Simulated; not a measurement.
BN:
```yaml
crystal:
  lattice:
    - [0.00000, 3.27906, 2.15279]
    - [1.24483, 0.00000, 2.15279]
    - [1.24483, 3.27906, 0.00000]
  atoms:
    - { symbol: B, position: [0.00013, 0.00013, 0.99987] }
    - { symbol: N, position: [0.66657, 0.66657, 0.33343] }
```

Tensor components refer to the Cartesian frame of this cell.

### Question
Give the high-frequency dielectric tensor and the Born effective charge tensors of the independent atoms from DFPT, the unnamed program at the LDA level (PAW).

### Answer

ε∞:
```
4.88  0.00  0.00
0.00  2.73  0.00
0.00  0.00  4.91
```
Z* of atom 1 (B), rows: field, columns: displacement, in e:
```
2.70  0.00  0.00
0.00  0.72  0.00
0.00  0.00  2.69
```
Z* of atom 2 (N), rows: field, columns: displacement, in e:
```
-2.70   0.00   0.00
 0.00  -0.72   0.00
 0.00   0.00  -2.69
```

Space group Fmm2. The first step of the workflow began from a Materials Project structure, measured or hypothetical; the Crystallography Open Database copy checked does not list it. It is not the phase usual at ambient conditions (space group No. 186, 194, 216). The cell was relaxed with LDA under the symmetry of its start. At this level the phase is mechanically unstable. A crystal of weakly bound layers computed without a dispersion correction: the cell and the soft elastic constants depend strongly on that.

Potentials: the earlier of the program's two PAW sets. The files were generated under PBE; for other functionals the program regenerates the frozen cores, and for LDA and PBEsol the local potential too.
